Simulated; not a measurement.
Input, command and steps of a relaxation.

```yaml
crystal:
  lattice:
    - [0.0, 3.0784932315, 3.0784932315]
    - [3.0784932315, 0.0, 3.0784932315]
    - [3.0784932315, 3.0784932315, 0.0]
  atoms:
    - { symbol: As, position: [0.0, 0.0, 0.0] }
    - { symbol: Rh, position: [0.75, 0.75, 0.75], spin: 1.04 }
    - { symbol: O, position: [0.375, 0.875, 0.375], spin: 0.26 }
    - { symbol: O, position: [0.375, 0.375, 0.875], spin: 0.26 }
    - { symbol: O, position: [0.375, 0.375, 0.375], spin: 0.26 }
    - { symbol: O, position: [0.875, 0.375, 0.375], spin: 0.26 }
basis:
  ecutwfc: 420
kpoints:
  mp_grid: { grid: [6, 6, 6] }
hamiltonian:
  xc: pbe
scf:
  occupations: { method: gaussian, width: 0.1 }
  lower_state_search: "off"
output:
  forces: true
  stress: true
  eigenvalues: true
  populations: true
magnetization:
  spin_polarized: true
relax:
  adjacent_minimum: "off"
  f_tol: 0.04
  max_steps: 70
  cell: { stress_tol: 0.4 }
```

```bash
dft run input.yaml --threads 1 --pin off --max-ram 2560MiB --backend cpu --events-out ev --progress --plain --runs-dir out
```

Computed with DFT PBE, scalar-relativistic, plane waves, PAW.

Of 5 frames 4 are shown, positions in Å and forces in eV/Å; the SCF threshold varies from step to step. Steps run on the plane waves of an earlier cell, with a Pulay correction in the pressure. The basis is chosen afresh for the last frame, the zero of the energies, and at times for earlier ones too; energy and pressure step there, also at an unchanged geometry. Here that happened at step 3 (-4 meV/atom, 0.6 GPa); the frames before carry an error of that size.

```xyz
6
Lattice="0.0000 3.0785 3.0785 3.0785 0.0000 3.0785 3.0785 3.0785 0.0000" Properties=species:S:1:pos:R:3:forces:R:3 pbc="T T T" step=1 free_energy_over_end_meV_per_atom=15.94 pressure_GPa=9.65
As    0.0000    0.0000    0.0000    0.0000    0.0000    0.0000
Rh    4.6177    4.6177    4.6177    0.0000    0.0000    0.0000
O     3.8481    2.3089    3.8481   -0.0066    0.0066   -0.0066
O     3.8481    3.8481    2.3089   -0.0066   -0.0066    0.0066
O     2.3089    2.3089    2.3089    0.0066    0.0066    0.0066
O     2.3089    3.8481    3.8481    0.0066   -0.0066   -0.0066
6
Lattice="0.0000 3.1331 3.1331 3.1331 0.0000 3.1331 3.1331 3.1331 0.0000" Properties=species:S:1:pos:R:3:forces:R:3 pbc="T T T" step=2 free_energy_over_end_meV_per_atom=3.67 pressure_GPa=-0.16
As    0.0000    0.0000    0.0000    0.0000    0.0000    0.0000
Rh    4.6997    4.6997    4.6997    0.0000    0.0000    0.0000
O     3.9162    2.3500    3.9162    0.0020   -0.0020    0.0020
O     3.9162    3.9162    2.3500    0.0020    0.0020   -0.0020
O     2.3500    2.3500    2.3500   -0.0020   -0.0020   -0.0020
O     2.3500    3.9162    3.9162   -0.0020    0.0020    0.0020
6
Lattice="0.0000 3.1331 3.1331 3.1331 0.0000 3.1331 3.1331 3.1331 0.0000" Properties=species:S:1:pos:R:3:forces:R:3 pbc="T T T" step=3 free_energy_over_end_meV_per_atom=-0.05 pressure_GPa=0.45
As    0.0000    0.0000    0.0000    0.0000    0.0000    0.0000
Rh    4.6997    4.6997    4.6997    0.0000    0.0000    0.0000
O     3.9162    2.3500    3.9162    0.0020   -0.0020    0.0020
O     3.9162    3.9162    2.3500    0.0020    0.0020   -0.0020
O     2.3500    2.3500    2.3500   -0.0020   -0.0020   -0.0020
O     2.3500    3.9162    3.9162   -0.0020    0.0020    0.0020
6
Lattice="0.0000 3.1357 3.1357 3.1357 0.0000 3.1357 3.1357 3.1357 0.0000" Properties=species:S:1:pos:R:3:forces:R:3 pbc="T T T" step=5 free_energy_over_end_meV_per_atom=0.00 pressure_GPa=0.07
As    0.0000    0.0000    0.0000    0.0000    0.0000    0.0000
Rh    4.7036    4.7036    4.7036    0.0000    0.0000    0.0000
O     3.9195    2.3519    3.9195    0.0014   -0.0014    0.0014
O     3.9195    3.9195    2.3519    0.0014    0.0014   -0.0014
O     2.3519    2.3519    2.3519   -0.0014   -0.0014   -0.0014
O     2.3519    3.9195    3.9195   -0.0014    0.0014    0.0014
```

The start puts this composition into another compound's structure type, which needn't suit it. At the end the space group is F-43m (tolerance 0.05 Å).

Time: 60 s on 1 thread of Arm Neoverse V1 (shared host), peak memory 0.38 GiB.

The k mesh is coarse.